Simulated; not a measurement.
Input file for the program:

Input:
```yaml
crystal:
  lattice:
    - [3.8709092916, 0.0, 0.0]
    - [0.0, 3.8709092916, 0.0]
    - [0.0, 0.0, 3.8709092916]
  atoms:
    - { symbol: Sc, position: [0.0, 0.0, 0.0] }
    - { symbol: Ni, position: [0.0, 0.5, 0.5] }
    - { symbol: Ni, position: [0.5, 0.0, 0.5] }
    - { symbol: Ni, position: [0.5, 0.5, 0.0] }
    - { symbol: N, position: [0.5, 0.5, 0.5] }
kpoints:
  mp_grid: { grid: [11, 11, 11] }
basis: { xc_grid: 2 }
hamiltonian:
  xc: pbe
  pseudopotentials: { paw: { folder: ./paw }, kind: paw }
scf:
  occupations: { method: gaussian, width: 0.05 }
relax:
  f_tol: 0.01
  max_steps: 60
  cell: { stress_tol: 0.03 }
output: { eigenvalues: true }
```

Output (shortened):

```
Pseudopotential: Sc, paw, valence charge 11
Pseudopotential: Ni, paw, valence charge 18
Pseudopotential: N, paw, valence charge 5
Functional definition: PBE
Crystal: 5 atoms, lattice volume = 58.001 Å³
Basis set: ecut = 420 eV, 1141 PW (Γ), exchange–correlation on 54×54×54 points (8 copies of the dense FFT grid, shifted against one another)
Bands: 42, of which v1, the nominal top of the filled ones, is band 35 counted from 1 (34 counted from 0)
Symmetry: 48 space group operations
Space group: Pm-3m (ITA 221), of the structure as read, at distance tolerance 3.9e-5 Å
k-points: 56 of 1331
SCF iter   1: F=—  HF=-20041.585491 eV  |F-HF|=—  |Δ(HF+E_count)|=         —  Δρ=1.12e-1  dr2=6.21e0  ethr=3.10e-3  ⟨swp⟩=4.9  Hψ=7162  notcnv=0
preconditioner: auto → Resta (q_TF=auto, 2.815 Å⁻¹)
SCF iter   2: F=—  HF=-20040.713601 eV  |F-HF|=—  |Δ(HF+E_count)|=   8.72e-1  Δρ=4.40e-2  dr2=1.15e0  ethr=3.10e-3  ⟨swp⟩=2.9  Hψ=4018  notcnv=0  defer=77
preconditioner: auto → Kerker (q_TF=auto, 2.815 Å⁻¹)
SCF iter   3: F=—  HF=-20040.480638 eV  |F-HF|=—  |Δ(HF+E_count)|=   2.33e-1  Δρ=1.55e-2  dr2=1.25e-1  ethr=1.64e-3  ⟨swp⟩=2.4  Hψ=3654  notcnv=0  defer=77
SCF iter   4: F=—  HF=-20040.458496 eV  |F-HF|=—  |Δ(HF+E_count)|=   2.21e-2  Δρ=4.01e-3  dr2=7.83e-3  ethr=1.79e-4  ⟨swp⟩=2.1  Hψ=3390  notcnv=0  defer=81
SCF iter   5: F=—  HF=-20040.457401 eV  |F-HF|=—  |Δ(HF+E_count)|=   1.09e-3  Δρ=1.14e-3  dr2=1.06e-3  ethr=1.12e-5  ⟨swp⟩=2.0  Hψ=3688  notcnv=0  defer=81
SCF iter   6: F=—  HF=-20040.457175 eV  |F-HF|=—  |Δ(HF+E_count)|=   2.26e-4  Δρ=2.46e-4  dr2=4.62e-5  ethr=1.51e-6  ⟨swp⟩=2.2  Hψ=3538  notcnv=0  defer=81
SCF iter   7: F=—  HF=-20040.457249 eV  |F-HF|=—  |Δ(HF+E_count)|=   7.40e-5  Δρ=1.07e-4  dr2=3.86e-6  ethr=6.61e-8  ⟨swp⟩=2.0  Hψ=3966  notcnv=0  defer=81
SCF iter   8: F=—  HF=-20040.457249 eV  |F-HF|=—  |Δ(HF+E_count)|=   3.67e-8  Δρ=4.62e-5  dr2=1.27e-6  ethr=5.52e-9  ⟨swp⟩=2.0  Hψ=4095  notcnv=0  defer=81
SCF iter  10: F=-20040.457249 eV  HF=-20040.457249 eV  |F-HF|=1.02e-9  |Δ(HF+E_count)|=   1.45e-8  Δρ=2.06e-6  dr2=1.91e-9  ethr=1.43e-10  ⟨swp⟩=9.9  Hψ=9485  notcnv=0
SCF 1 converged in 10 iterations: F = -20040.457249 eV  dr2 = 1.91e-9
relax step   1: F+E_penalty+E_count = -20040.45724882 eV  Δ(F+E_penalty+E_count) = +0.000e0 eV  max|allowed force component| = 0.0 eV/Å  Δτ_max = 0.0000 Å  P = +0.058 GPa  Ω = 58.001 Å³  (10 SCF iters, dr2 threshold 1.00e-7 eV, accepted)
Crystal: 5 atoms, lattice volume = 58.013 Å³
iter 1 solved again at ethr=1.55e-9 eV; its pass at ethr=3.10e-3 eV (dr2=1.08e-6 eV) is discarded
SCF iter   1: F=—  HF=-20040.457147 eV  |F-HF|=—  |Δ(HF+E_count)|=         —  Δρ=4.53e-5  dr2=9.50e-7  ethr=1.55e-9  ⟨swp⟩=2.0  Hψ=9447  notcnv=0
preconditioner: auto → Kerker (q_TF=auto, 2.815 Å⁻¹)
SCF iter   2: F=—  HF=-20040.457241 eV  |F-HF|=—  |Δ(HF+E_count)|=   9.38e-5  Δρ=1.50e-5  dr2=1.35e-7  ethr=1.36e-9  ⟨swp⟩=2.0  Hψ=4151  notcnv=0
SCF iter   3: F=—  HF=-20040.457241 eV  |F-HF|=—  |Δ(HF+E_count)|=   1.30e-8  Δρ=3.01e-6  dr2=8.76e-9  ethr=1.92e-10  ⟨swp⟩=1.0  Hψ=2354  notcnv=0
iter 4 did not close the SCF: its close was put off for the readings that it lacked (scf_convergence_deferred on its scf_iter line)
SCF iter   4: F=-20040.457241 eV  HF=-20040.457241 eV  |F-HF|=3.60e-10  |Δ(HF+E_count)|=  3.17e-10  Δρ=1.20e-6  dr2=8.38e-10  ethr=1.25e-11  ⟨swp⟩=2.5  Hψ=3902  notcnv=0
iter 5 did not close the SCF: its close was put off for the readings that it lacked (scf_convergence_deferred on its scf_iter line)
SCF iter   5: F=-20040.457241 eV  HF=-20040.457241 eV  |F-HF|=1.82e-11  |Δ(HF+E_count)|=  1.46e-11  Δρ=2.49e-7  dr2=4.48e-11  ethr=1.20e-12  ⟨swp⟩=1.7  Hψ=3023  notcnv=0
SCF iter   6: F=-20040.457241 eV  HF=-20040.457241 eV  |F-HF|=2.18e-11  |Δ(HF+E_count)|=  3.64e-12  Δρ=2.43e-7  dr2=3.07e-11  ethr=1.00e-12  ⟨swp⟩=2.0  Hψ=6314  notcnv=0
SCF 2 converged in 6 iterations: F = -20040.457241 eV  dr2 = 3.07e-11
relax step   2: F+E_penalty+E_count = -20040.45724127 eV  Δ(F+E_penalty+E_count) = +7.556e-6 eV  max|allowed force component| = 0.0 eV/Å  Δτ_max = 0.0000 Å  P = +0.022 GPa  Ω = 58.013 Å³  energy of the carried Pulay correction = -1.038e-5 eV  (6 SCF iters, …
Crystal: 5 atoms, lattice volume = 58.013 Å³
iter 1 solved again at ethr=5.10e-8 eV; its pass at ethr=3.10e-3 eV (dr2=3.57e-5 eV) is discarded
SCF iter   1: F=—  HF=-20040.457141 eV  |F-HF|=—  |Δ(HF+E_count)|=         —  Δρ=7.85e-6  dr2=1.33e-8  ethr=5.10e-8  ⟨swp⟩=3.1  Hψ=14127  notcnv=0
preconditioner: auto → Kerker (q_TF=auto, 2.815 Å⁻¹)
SCF iter   2: F=—  HF=-20040.457241 eV  |F-HF|=—  |Δ(HF+E_count)|=   9.99e-5  Δρ=3.85e-6  dr2=3.80e-9  ethr=1.91e-11  ⟨swp⟩=3.0  Hψ=6052  notcnv=0
SCF iter   3: F=—  HF=-20040.457241 eV  |F-HF|=—  |Δ(HF+E_count)|=  1.60e-10  Δρ=2.55e-6  dr2=1.61e-9  ethr=5.43e-12  ⟨swp⟩=1.0  Hψ=2353  notcnv=0
SCF iter   4: F=—  HF=-20040.457241 eV  |F-HF|=—  |Δ(HF+E_count)|=  1.24e-10  Δρ=1.69e-6  dr2=6.88e-10  ethr=2.31e-12  ⟨swp⟩=1.1  Hψ=2357  notcnv=0
SCF iter   5: F=—  HF=-20040.457241 eV  |F-HF|=—  |Δ(HF+E_count)|=  4.00e-11  Δρ=1.36e-6  dr2=4.42e-10  ethr=1.00e-12  ⟨swp⟩=1.0  Hψ=2352  notcnv=0
SCF iter   6: F=—  HF=-20040.457241 eV  |F-HF|=—  |Δ(HF+E_count)|=  5.82e-11  Δρ=7.73e-7  dr2=1.43e-10  ethr=1.00e-12  ⟨swp⟩=1.0  Hψ=2354  notcnv=0
SCF iter   7: F=—  HF=-20040.457241 eV  |F-HF|=—  |Δ(HF+E_count)|=  1.09e-11  Δρ=9.77e-7  dr2=2.30e-10  ethr=1.00e-12  ⟨swp⟩=1.0  Hψ=2352  notcnv=0
SCF iter   8: F=—  HF=-20040.457241 eV  |F-HF|=—  |Δ(HF+E_count)|=  4.00e-11  Δρ=3.33e-7  dr2=2.65e-11  ethr=1.00e-12  ⟨swp⟩=1.0  Hψ=2355  notcnv=0
SCF iter   9: F=-20040.457241 eV  HF=-20040.457241 eV  |F-HF|=7.28e-12  |Δ(HF+E_count)|=  3.64e-12  Δρ=2.01e-7  dr2=9.66e-12  ethr=1.00e-12  ⟨swp⟩=4.8  Hψ=9224  notcnv=0
SCF 3 converged in 9 iterations: F = -20040.457241 eV  dr2 = 9.66e-12
relax step   3: F+E_penalty+E_count = -20040.45724127 eV  Δ(F+E_penalty+E_count) = -1.819e-11 eV  max|allowed force component| = 0.0 eV/Å  Δτ_max = 0.0000 Å  P = +0.023 GPa  Ω = 58.013 Å³  stress off target by 2.25e-2 GPa  SCF on the basis re-selected at this …
basis re-selected at this cell: Δ(F+E_penalty+E_count) = -1.819e-11 eV, ΔP = +0.000 GPa vs the last step
the relaxation is at rest under the 48 symmetry operations that the run kept from its start: a minimum is not shown …
SCF converged after 9 iterations
Free energy (F): -20040.457241 eV
Harris-Foulkes:  -20040.457241 eV  (|F-HF|=7.28e-12)
Internal energy: -20040.454442 eV  (E = F + TS)
E sigma→0 (E₀):  -20040.455842 eV
Entropy (-TS):   -0.002799 eV (-0.560 meV/atom)
Fermi energy:    15.771378 eV
--- Per-component energies (eV) ---
  E_band       = -1064.405729
  E_kinetic    = 1358.348440
  E_local      = -10556.857987  (includes V_loc(G=0)·N_el)
  E_nonlocal   = -173.045646
  E_hartree    = 5461.950303
  E_xc         = -483.948442
  E_vxc        = -617.944115  (∫ρ·V_xc dr)
  E_paw        = -6093.594768  (= ΣΔE_a)
  E_vpaw       = -1998.810971  (= ΣTr[D̂ρ^β])
  E_aug_tail   = 0.004140  (compensation charges beyond the density's cutoff)
  E_ewald      = -9553.310480
  E_smearing   = -0.002799  (= −TS)
  E_closure    =  0.000000  (closes the sum)
  Σ components = -20040.457241   (vs F -20040.457241, Δ=0.00e0)
  [band-id]    e_kinetic+e_local+e_nonlocal+2·e_hartree+e_vxc+e_vpaw+e_augmentation_tail = -1064.405535   (vs E_band -1064.405729, Δ=1.94e-4)
--- Forces (eV/Å), atoms counted from 1 ---
  atom   1  Sc     0.00000000     0.00000000     0.00000000
  atom   2  Ni     0.00000000     0.00000000     0.00000000
  atom   3  Ni     0.00000000     0.00000000     0.00000000
  atom   4  Ni     0.00000000     0.00000000     0.00000000
  atom   5  N      0.00000000     0.00000000     0.00000000
  max |Σ_I F_I| component: 0.0 eV/Å
--- Stress (GPa, compression-positive) ---
        0.022541       0.000000       0.000000
        0.000000       0.022541       0.000000
        0.000000       0.000000       0.022541
  P = ⅓ Tr σ = 0.0225 GPa (0.225 kbar)
--- Band table (eV; the first three rows and the last of 56) ---
  k-point 0: bands = ["-87.5073", "-87.4977", "-87.4977", "-48.1563", "-48.1563", "-48.1563", "-47.8056", "-47.8056", "-47.8056", "-47.8004", "-47.8004", "-47.8004", "-33.9666", "-12.5955", "-12.5955", "-12.5955", "-1.0098", "9.6435", "10.9393", "10.9393", …
  k-point 1: bands = ["-87.5072", "-87.4979", "-87.4978", "-48.1563", "-48.1563", "-48.1562", "-47.8058", "-47.8056", "-47.8056", "-47.8005", "-47.8005", "-47.8004", "-33.9663", "-12.5997", "-12.5955", "-12.5955", "-0.9784", "9.6284", "10.7562", "10.8598", …
  k-point 2: bands = ["-87.5067", "-87.4984", "-87.4977", "-48.1560", "-48.1560", "-48.1558", "-47.8064", "-47.8054", "-47.8054", "-47.8009", "-47.8009", "-47.8005", "-33.9656", "-12.6109", "-12.5954", "-12.5954", "-0.8919", "9.4239", "10.5854", "10.6846", …
  k-point 55: bands = ["-87.5010", "-87.5008", "-87.5008", "-48.2043", "-48.1297", "-48.1297", "-47.8261", "-47.8260", "-47.8260", "-47.7826", "-47.7826", "-47.7825", "-33.9598", "-12.6299", "-12.6294", "-12.6294", "0.2233", "8.1553", "8.1553", "8.1674", …
--- Relaxed structure (2 steps of the walk, 2 accepted, 1 SCFs on fresh bases) ---
  F+E_penalty+E_count = -20040.45724127 eV   max|allowed force component| = 0.0 eV/Å   (the final SCF, on the basis selected at the relaxed cell)
  cell:  # Å, volume = 58.0128 Å³
    - [3.871161833267436, 0.0, 0.0]
    - [0.0, 3.871161833267436, 0.0]
    - [0.0, 0.0, 3.871161833267436]
  atoms:
    - { symbol: Sc, position: [0.0, 0.0, 0.0] }
    - { symbol: Ni, position: [0.0, 0.5, 0.5] }
    - { symbol: Ni, position: [0.5, 0.0, 0.5] }
    - { symbol: Ni, position: [0.5, 0.5, -3.03673959338993e-40] }
    - { symbol: N, position: [0.5, 0.5, 0.5] }
```

Cost: around 26 core-seconds (rough) on shared cores.

The start of the workflow was typed in or built on a structure type; neither database checked (COD, Materials Project) lists it. Whether it is the stable phase at ambient conditions was not checked. The PBE relaxation kept the symmetry of its start; its stability against distortions is not shown here. The run is not spin-polarised.

Potentials: the earlier of the program's two PAW sets.

The program is a plane-wave DFT code.
